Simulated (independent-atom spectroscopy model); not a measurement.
Computed from tabulated neutron scattering lengths and cross sections; absorption goes as the wavelength, and magnetic scattering is left out. The tabulated length and coherent cross section of Ho come from different measurements.

Task: Work out the neutron scattering length density of Ho₄C₇ (density 7.952 g/cm³).

Result: With a formula mass of 743.8 g/mol there are N = 0.006438 formula units per Å³; 1 fm = 10⁻⁵ Å.

```
element  atoms  b (fm)  atoms × b
     Ho      4   8.440      33.76
      C      7   6.648      46.54
```

The sum is 80.30 fm, so ρ = NΣb = 5.17 × 10⁻⁶ Å⁻², and total reflection ends at q = 4√(πρ) = 0.0161 Å⁻¹.
